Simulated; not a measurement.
Zr$_{6}$CoTe$_{2}$ in space group P-62m (No. 189; Zr on 3f, Zr on 3g, Co on 1b, Te on 2c), DFT-r²SCAN with PAW potentials, all energies at zero smearing, with the estimated change up to a 700 eV cutoff added, with one set of potentials and settings (totals compare only within such a set). Cell of 9 atoms (6 Zr, 1 Co, 2 Te): -44296.974 eV.

```
element                             reference phase  E (eV/atom)
-------  ------------------------------------------  -----------
Zr                    P6_3/mmc, 2 atoms in the cell   -4195.0260
Co       Fm-3m, 1 atoms in the cell, spin-polarised   -5131.5584
Te                      P3_121, 3 atoms in the cell   -6994.8235
```

Formation energy per atom, worked out: (-44296.974 − 6×(-4195.0260) − 1×(-5131.5584) − 2×(-6994.8235))/9 = -0.624 eV/atom (-60 kJ per mol of atoms), at 0 K, without zero-point energy or fitted corrections.

The first step of the workflow began from a Materials Project structure, measured or hypothetical; the Crystallography Open Database copy checked does not list it. Its standing as an ambient phase is unchecked. Symmetry was held in the r²SCAN relaxation; its stability against distortions is not shown here. No spin polarisation was allowed. The references are the lowest solids computed at this level, not always the standard phases. Spin–orbit coupling is left out wherever it is not named.

Potentials: the later of the program's two PAW sets.
